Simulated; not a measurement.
W:
```
CELL_PARAMETERS angstrom
      3.09129     0.00000     0.00000
     -1.54564     2.67713     0.00000
      0.00000     0.00000    30.00000
ATOMIC_POSITIONS crystal
  W  0.33333 0.66667 0.47169
  W  0.66667 0.33333 0.52831
```
The layer is periodic in x and y and isolated along z.

Relaxed with PBE.

**Question.** Tabulate the total density of states from PBE (plane waves, PAW).

**Answer.** States/eV per cell of 2 atoms, means over 0.25 eV bins, energy of the bin centre from the Fermi level.

```tsv
E (eV)	total
-7.50	0.00
-7.25	0.20
-7.00	0.24
-6.75	0.25
-6.50	0.26
-6.25	0.27
-6.00	0.29
-5.75	0.32
-5.50	0.36
-5.25	0.64
-5.00	2.08
-4.75	1.42
-4.50	1.24
-4.25	2.38
-4.00	2.65
-3.75	1.24
-3.50	0.92
-3.25	2.56
-3.00	5.44
-2.75	2.38
-2.50	1.56
-2.25	1.99
-2.00	2.37
-1.75	3.81
-1.50	3.33
-1.25	1.16
-1.00	1.06
-0.75	1.44
-0.50	1.97
-0.25	3.19
0.00	1.84
0.25	1.87
0.50	2.71
0.75	2.65
1.00	1.51
1.25	1.50
1.50	1.80
1.75	1.36
2.00	2.03
2.25	2.95
2.50	4.48
2.75	4.64
3.00	2.50
3.25	1.87
3.50	2.98
3.75	1.37
```

Space group P-3m1 (buckled honeycomb). The layer was typed in or built on a layer type; whether it exists free-standing was not checked. The cell was relaxed with PBE under the symmetry of its start; its stability against distortions is not shown here. The workflow began spin-polarised and lost its moments. Spin–orbit coupling is left out wherever it is not named.

Potentials: the later of the program's two PAW sets.
